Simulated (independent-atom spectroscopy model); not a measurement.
Peak areas are calculated for a homogeneous solid (computed cross sections, dipole angular factors, TPP-2M paths, tabulated binding energies of the elements, no chemical shifts). The TPP-2M gap parameter is set to 0, which shortens the paths if the solid is an insulator. At this photon energy non-dipole terms are ignored and TPP-2M is extrapolated. Listed are full shells bound by more than 14 eV, with kinetic energy above 150 eV and area above 1 % of the strongest (a doublet is listed only if both partners pass the cuts on binding and kinetic energy, and then whole if its stronger partner passes 1 %); Auger lines and the 2s levels of N, O and F are left out, and shallow levels are bands in real solids. Conditions: photon energy 2984.3 eV, 45° between source and analyser; density 4.56 g/cm³.

Problem. Every element of the compound shows at least one peak. Which elements are present, and in what ratio?

```tsv
binding energy (eV)	relative intensity
47.2	10.7
82.3	7.3
88.6	15.5
91.4	8.2
139.8	12.0
638.7	50.1
649.9	26.2
685.4	97.2
769.1	40.7
1021.8	100.0
1044.9	52.5
1196.2	53.6
```

In this model the signal per atom, relative to the largest, is 0.501 for the peak at 638.7, 1.00 for the peak at 1021.8, 0.243 for the peak at 685.4.

Solution. MnZnF₄. Assignments: 47.2 Mn 3p, 82.3 Mn 3s, 88.6 Zn 3p3/2, 91.4 Zn 3p1/2, 139.8 Zn 3s, 638.7 Mn 2p3/2, 649.9 Mn 2p1/2, 685.4 F 1s, 769.1 Mn 2s, 1021.8 Zn 2p3/2, 1044.9 Zn 2p1/2, 1196.2 Zn 2s. Intensity over signal per atom gives Mn 50.1/0.501 ≈ 100, Zn 100.0/1.00 ≈ 100, F 97.2/0.243 ≈ 400, in the ratio 1 : 1 : 4.
